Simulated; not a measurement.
Given:

SnO:
```xyz
2
Lattice="0.0000 2.6877 2.6877 2.6877 0.0000 2.6877 2.6877 2.6877 0.0000" Properties=species:S:1:pos:R:3 pbc="T T T"
O      1.3439     1.3439     1.3439
Sn     0.0000     0.0000     0.0000
```

This is the PBEsol-relaxed structure.

Question: All from PBEsol (plane waves, PAW), unless another level is named. Predict the elastic constants (relaxed ions, GPa).

Answer: C11 = 68.0, C12 = 66.4, C44 = -38.8.

Question: And the highest zone-centre frequency?

Answer: 204 cm⁻¹.

Space group F-43m (zinc blende). The start of the workflow was typed in or built on a structure type; neither database checked (COD, Materials Project) lists it. It is not the phase usual at ambient conditions (space group No. 129). The PBEsol relaxation kept the symmetry of its start. At this level the phase is mechanically unstable. The volume moved by 16 % from the start of the relaxation. As this level gives no gap, shear constants depend on the k-mesh and smearing (Fermi–Dirac, 0.1 eV here). As this level gives no gap, phonon frequencies hold no LO–TO term and depend on the k-mesh and smearing (Fermi–Dirac, 0.1 eV here). Scalar-relativistic: spin–orbit coupling is off unless named, which matters more the heavier the elements.

Potentials: the earlier of the program's two PAW sets. The files were generated under PBE; for other functionals the program regenerates the frozen cores, and for LDA and PBEsol the local potential too.
